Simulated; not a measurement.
# AcP (rocksalt structure)

Level of theory: DFT, r²SCAN, scalar-relativistic, no spin polarisation; plane waves to 600 eV with PAW datasets, 10×10×10 k-mesh, Gaussian smearing of 0.05 eV. The datasets are the program's generated set soft_2.

```xyz
2
Lattice="0.0000 3.1565 3.1565 3.1565 0.0000 3.1565 3.1565 3.1565 0.0000" Properties=species:S:1:pos:R:3 pbc="T T T"
Ac    3.1565    3.1565    3.1565
P     0.0000    0.0000    0.0000
```

This is a trial structure made by placing the elements on a prototype's sites, so it needn't be the stable form.

The run above is the reference. The same cell was run again with other input settings; several of them aren't fit for production, so the rows show the settings' effect and aren't properties of the material.

| keys changed | outcome | ΔE (meV/atom) | P (GPa) | gap on the mesh (eV) | cell moment (μB) | largest force component (eV/Å) | SCF iterations | rough core-seconds | new warnings |
| --- | --- | --- | --- | --- | --- | --- | --- | --- | --- |
| none (reference) | converged | 0.0 | 0.0 | 0.39 | – | 0.000 | – | – | – |
| hamiltonian.hubbard: {"sites": [{"species": "Ac", "l": "f", "u_eff": 2.0}], "double_counting": "fll"} | converged | – | 0.8 | 0.19 | – | 0.000 | 7 | 9 | – |
| hamiltonian.xc: "r2scan" → "pbe"; accuracy: "low" | converged | – | -0.5 | 0.10 | – | 0.000 | 7 | 4 | – |
| scf.occupations.width: 0.05 → 0.025; hamiltonian.hubbard: {"sites": [{"species": "Ac", "l": "f", "u_eff": 1.0}], "double_counting": "fll"}; hamiltonian.pseudopotentials: {"kind": "nc", "accuracy": "standard"} | converged | – | 0.5 | 0.38 | – | 0.000 | 7 | 7 | cutoff below recommended; pbe made norm conserving files |
| basis.ecutrho_ratio: 5 → 9; accuracy: "high"; scf.n_extra_bands: 1 | converged | 0.0 | 0.0 | 0.39 | – | 0.000 | 9 | 19 | – |
| accuracy: "high"; scf.initial_density.chi_scale: 0.0 | converged | 0.0 | 0.0 | 0.39 | – | 0.000 | 9 | 12 | – |

ΔE is the energy with the smearing extrapolated to zero. It is left out where the change alters the Hamiltonian or the spin treatment. The varied runs start from atomic densities (corrected by the program's trained start where that serves), with the default search for lower states unless a row changes it.

Q: What happens with these changes: hamiltonian.hubbard: {"sites": [{"species": "Ac", "l": "f", "u_eff": 3.0}], "double_counting": "amf"}?

A: outcome converged, P (GPa) 0.0, gap on the mesh (eV) 0.40, largest force component (eV/Å) 0.000, SCF iterations 7, rough core-seconds 12.

Q: What happens with these changes: kpoints.mp_grid.grid: [10, 10, 10] → [3, 3, 3]?

A: outcome converged, ΔE (meV/atom) 66.8, P (GPa) 0.7, gap on the mesh (eV) 0.65, largest force component (eV/Å) 0.000, SCF iterations 7, rough core-seconds 3.

Other pseudopotential files need their own cutoff; where it is too low, pressure and moments show the cutoff and not the files.

2 further runs (cut off, refused for memory, with changed atoms or starts, or in doubt) are left out.

Of the reference: For elements this heavy, spin–orbit coupling would shift levels and gaps; it isn't included here.

Hardware used for the timed runs behind this: 2 threads of Intel Xeon Platinum 8488C (Sapphire Rapids). The hosts were shared, and the program was a development build.
